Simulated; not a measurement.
A starting guess for AlP:

```xyz
2
Lattice="2.9390 0.0000 0.0000 0.0000 2.9390 0.0000 0.0000 0.0000 2.9390" Properties=species:S:1:pos:R:3 pbc="T T T"
Al     0.0000     0.0000     0.0000
P      1.4695     1.4695     1.4695
```

What pressure does DFT-PBE with PAW potentials find here?

24.3 GPa.

Cell and atoms are relaxed under the start's symmetry. What changes?

The volume grows by 19.4 % and the energy changes by -158 meV/atom; space group Pm-3m. Structure at the end of this first relaxation, on a coarse k-mesh:
```xyz
2
Lattice="3.1184 0.0000 0.0000 0.0000 3.1184 0.0000 0.0000 0.0000 3.1184" Properties=species:S:1:pos:R:3 pbc="T T T"
Al     0.0000     0.0000     0.0000
P      1.5592     1.5592     1.5592
```

The cell is a constructed one: a structure type filled with these elements; neither database checked (COD, Materials Project) lists it. It is not the phase usual at ambient conditions (space group No. 216). The cell was relaxed with PBE under the symmetry of its start; whether a distortion lowers the energy is not shown.

Potentials: the later of the program's two PAW sets.
